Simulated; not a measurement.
A generated cell, not matched to a known phase here, of KTaF$_{3}$: Pm-3m (No. 221), cP5, cubic perovskite type; a = b = c = 4.359 Å, α = β = γ = 90.00°; K 1a (0.000, 0.000, 0.000); Ta 1b (0.500, 0.500, 0.500); F 3c (0.000, 0.500, 0.500). Method: r2SCAN (plane waves to 500 eV, PAW, scalar-relativistic). Element references, the lowest calculated here: K (C2/m, a slightly distorted bcc cell), Ta (Im-3m), F (R-3m, a generated molecular cell); gases are represented by their molecular solids.

### Question
What formation energy of this Pm-3m form of KTaF3 from the elements does r2SCAN give?

### Answer
-2.18 eV/atom.

A lower structure of this composition may exist.

Static energies, no anion corrections, no zero-point energy. Values are rounded to 0.01 eV/atom. Not shown to be the ambient phase of their composition (a lower form may be missing, and a cell relaxed within its start's symmetry can be a saddle point): KTaF3 (Pm-3m). Spin-orbit coupling is missing from these energies, which matters for elements this heavy. Spin state reached: ferromagnetic (net 0.59 μB/atom); other spin orders were not run from this start. No Hubbard U is applied.
